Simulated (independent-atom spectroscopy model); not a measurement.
**Microprobe k-ratios of HfOs**

Material: HfOs, density 18.017 g/cm³ (from a cell in the Crystallography Open Database). Simulated microprobe data: single-scattering Monte Carlo (8000 tracks, Dirac elastic cross sections, Joy-Luo stopping), k-ratios against notional pure-element standards, absorption on the way out, no fluorescence or Coster-Kronig feeding. H to Be give no line.

Beam 10 keV at normal incidence, take-off angle 52.5°.

```csv
line,mass share (%),k-ratio,k / mass fraction,escaping fraction,mean depth (nm)
Hf Mα,48.4,0.476,0.98,0.85,54
Os Mα,51.6,0.447,0.87,0.77,53
```

Run: 1.2 s of CPU time on 1 thread of Intel(R) Xeon(R) Processor @ 2.60GHz (shared host), peak memory 0.87 GiB. The time includes the standards where they had not yet been cached.
